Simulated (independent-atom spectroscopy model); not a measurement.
## X-ray reflectivity of W / Si

Model calculation of the specular X-ray reflectivity by Parratt recursion with Névot-Croce roughness and Henke factors; no beam divergence or background; θ is the grazing angle of incidence, not 2θ. Photon energy 8047.8 eV; layers from the top.

| layer | density (g/cm³) | thickness (nm) | roughness of its top (nm) |
| --- | --- | --- | --- |
| W | 16.57 | 1.95 | 0.16 |
| Si | 2.33 | substrate | 0.16 |

| θ (°) | log₁₀ R |
| --- | --- |
| 0.1 | -0.02 |
| 0.15 | -0.03 |
| 0.2 | -0.06 |
| 0.25 | -0.32 |
| 0.3 | -0.51 |
| 0.35 | -0.66 |
| 0.4 | -0.78 |
| 0.45 | -0.89 |
| 0.5 | -0.99 |
| 0.55 | -1.09 |
| 0.6 | -1.18 |
| 0.65 | -1.27 |
| 0.7 | -1.35 |
| 0.75 | -1.43 |
| 0.8 | -1.51 |
| 0.85 | -1.59 |
| 0.9 | -1.66 |
| 0.95 | -1.74 |
| 1 | -1.81 |
| 1.05 | -1.89 |
| 1.1 | -1.96 |
| 1.15 | -2.04 |
| 1.2 | -2.12 |
| 1.25 | -2.20 |
| 1.3 | -2.28 |
| 1.35 | -2.36 |
| 1.4 | -2.44 |
| 1.45 | -2.53 |
| 1.5 | -2.62 |
| 1.55 | -2.71 |
| 1.6 | -2.80 |
| 1.65 | -2.90 |
| 1.7 | -3.01 |
| 1.75 | -3.12 |
| 1.8 | -3.23 |
| 1.85 | -3.36 |
| 1.9 | -3.49 |
| 1.95 | -3.63 |
| 2 | -3.79 |
| 2.05 | -3.97 |

The reflectivity stays below one half from 0.25° on. Away from its ends the grid shows no minima deeper than 0.02 in log₁₀ R, and log₁₀ R is -4.0 at 2.05°.
